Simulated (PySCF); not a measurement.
A molecule has these computed properties:

| Property | Result |
|---|---|
| highest occupied level (PBE/def2-TZVP, PySCF; gas phase, geometry PBE-D3(BJ)/def2-SVP) | -5.74 eV |
| highest occupied level (r2SCAN/def2-TZVP, PySCF; gas phase, geometry PBE-D3(BJ)/def2-SVP) | -6.03 eV |
| dipole moment (r2SCAN/def2-TZVP, PySCF; gas phase, geometry PBE-D3(BJ)/def2-SVP) | 2.95 D |
| dipole moment (PBE/def2-TZVP, PySCF; gas phase, geometry PBE-D3(BJ)/def2-SVP) | 2.85 D |
| orbital gap (PBE/def2-TZVP, PySCF; gas phase, geometry PBE-D3(BJ)/def2-SVP) | 2.87 eV |
| orbital gap (r2SCAN/def2-TZVP, PySCF; gas phase, geometry PBE-D3(BJ)/def2-SVP) | 3.29 eV |
| mean static polarisability (r2SCAN/def2-TZVP, PySCF; gas phase, geometry PBE-D3(BJ)/def2-SVP) | 74.6 bohr³ |
| mean static polarisability (PBE/def2-TZVP, PySCF; gas phase, geometry PBE-D3(BJ)/def2-SVP) | 75.4 bohr³ |

**Question.** To which candidate do these values belong?
A. C6H6O (SMILES C=C1C=CCC1=O)
B. C4H5NO (SMILES C=C1C=NCO1)
C. C4H4O2 (SMILES Oc1ccco1)
D. C3H10O2Si (SMILES CCO[Si@@H](C)O)

**Answer.** A, C6H6O (SMILES C=C1C=CCC1=O). The others differ: C4H4O2 (SMILES Oc1ccco1) has orbital gap 4.65 eV (PBE/def2-TZVP, PySCF; gas phase, geometry PBE0-D3(BJ)/def2-SVP) and highest occupied level -4.88 eV (PBE/def2-TZVP, PySCF; gas phase, geometry PBE0-D3(BJ)/def2-SVP); C3H10O2Si (SMILES CCO[Si@@H](C)O) has orbital gap 7.33 eV (r2SCAN/def2-TZVP, PySCF; gas phase, geometry PBE0-D3(BJ)/def2-SVP) and orbital gap 6.39 eV (PBE/def2-TZVP, PySCF; gas phase, geometry PBE0-D3(BJ)/def2-SVP); C4H5NO (SMILES C=C1C=NCO1) has dipole moment 0.33 D (PBE/def2-TZVP, PySCF; gas phase, geometry ωB97X-D3(BJ)/def2-SVP) and mean static polarisability 60.4 bohr³ (PBE/def2-TZVP, PySCF; gas phase, geometry ωB97X-D3(BJ)/def2-SVP).
